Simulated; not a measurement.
K₃Sb in space group Fm-3m (No. 225; K on 4b, K on 8c, Sb on 4a), PBE (plane waves, PAW). The conduction-band minimum lies at Γ, with 1 equivalent valley. Second derivatives d²E/dk² of the lowest band at one valley (eV·Å²), along Cartesian directions:

```csv
direction,d²E/dk²
[100],71.76
[010],71.76
[001],71.76
[110],71.77
[101],71.77
[011],71.77
```

Q: Find the principal effective masses, the density-of-states mass and the conductivity mass.

A: Off-diagonal terms follow from H_xy = H[110] − (H_xx + H_yy)/2, and m*/mₑ = 7.620 eV·Å² over each eigenvalue: 0.11, 0.11, 0.11. One valley's DOS mass (m₁m₂m₃)^(1/3) = 0.11, conductivity mass 3/(Σ 1/mᵢ) = 0.11 mₑ.

Q: What effective density of states Nc follows at 300 K for parabolic valleys?

A: Nc = 2.509e19 × 1 × (0.11)^(3/2) ≈ 9.2e17 cm⁻³.

The first step of the workflow began from a Materials Project structure, measured or hypothetical; the Crystallography Open Database files this formula in space group No. 225, but the cells were not matched. Whether it is the stable phase at ambient conditions was not checked. Symmetry was held in the PBE relaxation; its stability against distortions is not shown here. Scalar-relativistic: spin–orbit coupling is off unless named, which matters more the heavier the elements.

Potentials: the later of the program's two PAW sets.

Edges and masses are those of Kohn–Sham bands, whose gap is no quasiparticle gap.
